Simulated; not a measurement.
## SnS: from a starting cell to a relaxed one

The start is a generated cell, SnS placed in the AFLOW prototype AB_oI4_44_a_b (as in GaAs). The cell and all atomic positions are relaxed at zero pressure with PBEsol (plane waves to 420 eV, PAW, scalar-relativistic). The first steps use a coarse 8×8×8 k-mesh.

The start:
```yaml
crystal:
  lattice:
    - [-2.89917, 2.97785, 1.59485]
    - [2.89917, -2.97785, 1.59485]
    - [2.89917, 2.97785, -1.59485]
  atoms:
    - { symbol: S, position: [0.00000, 0.00000, 0.00000] }
    - { symbol: Sn, position: [0.57500, 0.07500, 0.50000] }
```

Does the structure survive the relaxation? Give the final space group.

The space group goes from Imm2 (No. 44) to Fm-3m (No. 225); the end is rock salt type, with 2 atoms in the primitive cell.

How much energy is released per atom?

0.51 eV/atom.

How does the volume change?

-14.0 %, from 27.54 to 23.69 Å³/atom.

How do the shortest distances between atoms change?

The closest pairs of elements (up to four, under 3.6 Å), start → end: S–Sn 2.99 → 2.87 Å; Sn–Sn 3.19 → 4.06 Å; S–S 3.19 → 4.06 Å.

Write out the relaxed structure.


```cif
data_S4Sn4
_chemical_formula_sum 'S4 Sn4'
_space_group_name_H-M_alt 'Fm-3m'
_space_group_IT_number 225
_space_group_name_Hall '-F 4 2 3'
_cell_length_a 5.74373
_cell_length_b 5.74373
_cell_length_c 5.74373
_cell_angle_alpha 90.000
_cell_angle_beta 90.000
_cell_angle_gamma 90.000
loop_
_atom_site_label
_atom_site_type_symbol
_atom_site_symmetry_multiplicity
_atom_site_Wyckoff_symbol
_atom_site_fract_x
_atom_site_fract_y
_atom_site_fract_z
_atom_site_occupancy
S1 S 4 a 0.00000 0.00000 0.00000 1
Sn1 Sn 4 b 0.50000 0.50000 0.50000 1
```
(The calculation used a cell of 2 atoms; values per cell refer to that cell.)

Final values are on a 10×10×10 k-mesh of the relaxed cell. No spin polarisation in the result.

The run could not lose the symmetry of its start; a randomly shaken copy of 4 atoms returns to this structure.

The first start was generated by placing the elements on the sites of a structure type. A measured structure of SnS has the same space group, Fm-3m (No. 225); the sites were not compared with it. Another known form has space group No. 62.
